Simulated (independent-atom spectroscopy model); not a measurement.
## K₂LiAlH₆: electron-excited X-ray lines

Material: K₂LiAlH₆, density 1.633 g/cm³ (from a DFT-relaxed cell). Calculated thin-foil intensities (RBEB ionisation, xraylib yields and rates) for an ideal detector. Only a fixed set of main lines is modelled (Kα, Kβ; from Sc Lℓ, Lη, Lα, Lβ1-4,6,15, Lγ1-3; from Gd Mα and Mβ, which are rough), and Siegbahn partners within 80 eV are merged at their weighted mean. Lines under 0.5 % are left out.

Input settings:

```yaml
task: "edx"
elements: ["K", "Li", "Al", "H"]
counts: [2, 1, 1, 6]
density: 1.633   # g/cm^3
beam_energy: 60.0   # keV
range_end: 40   # keV
```

Conditions: 60 keV beam, spectrum up to 40 keV.

```csv
energy (keV),assignment,relative intensity
1.487,"Al Kα1,2",44.9
1.554,"Al Kβ1,3",0.59
3.313,"K Kα1,2",100.0
3.590,"K Kβ1,3",11.6
```

Q: How do the shares of the listed intensity compare with the atomic fractions?

A: K: 71.1 % of the intensity, 20.0 % of the atoms; Al: 28.9 % of the intensity, 10.0 % of the atoms. Ionisation cross sections and fluorescence yields differ from line to line. No peak is listed for Li, H (not excited, outside the range or under the cut).
